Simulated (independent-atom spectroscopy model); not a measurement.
**X-ray reflectivity of Ti / SiC / CoSi₂ / GaN**

Simulated: specular X-ray reflectivity by Parratt recursion with Névot-Croce roughness and Henke factors; no beam divergence or background; θ is the grazing angle of incidence, not 2θ. Photon energy 8047.8 eV; layers from the top.

```tsv
layer	density (g/cm³)	thickness (nm)	roughness of its top (nm)
Ti	4.17	3.83	0.88
SiC	3.04	15.3	0.31
CoSi₂	4.6	21.6	0.53
GaN	6.15	substrate	0.54
```

(θ (°), log₁₀ R): (0.070, -0.02), (0.090, -0.02), (0.110, -0.03), (0.130, -0.03), (0.150, -0.04), (0.170, -0.05), (0.190, -0.06), (0.210, -0.07), (0.230, -0.09), (0.250, -0.12), (0.270, -0.22), (0.290, -1.09), (0.310, -0.63), (0.330, -1.59), (0.350, -0.69), (0.370, -1.14), (0.390, -2.01), (0.410, -1.79), (0.430, -1.82), (0.450, -2.32), (0.470, -2.15), (0.490, -1.75), (0.510, -1.68), (0.530, -1.85), (0.550, -2.17), (0.570, -2.35), (0.590, -2.30), (0.610, -2.38), (0.630, -2.74), (0.650, -3.24), (0.670, -2.81), (0.690, -2.52), (0.710, -2.48), (0.730, -2.64), (0.750, -2.88), (0.770, -2.94), (0.790, -2.88), (0.810, -2.93), (0.830, -3.22), (0.850, -3.92), (0.870, -4.12), (0.890, -3.51), (0.910, -3.35), (0.930, -3.45), (0.950, -3.70), (0.970, -3.80), (0.990, -3.63), (1.010, -3.56), (1.030, -3.69), (1.050, -4.09), (1.070, -5.07), (1.090, -5.07), (1.110, -4.51), (1.130, -4.53), (1.150, -4.95), (1.170, -5.11), (1.190, -4.58), (1.210, -4.35), (1.230, -4.38), (1.250, -4.62)

The reflectivity stays below one half from 0.29° on. Away from its ends the grid shows 11 minima deeper than 0.02 in log₁₀ R, and log₁₀ R is -4.6 at 1.25°.
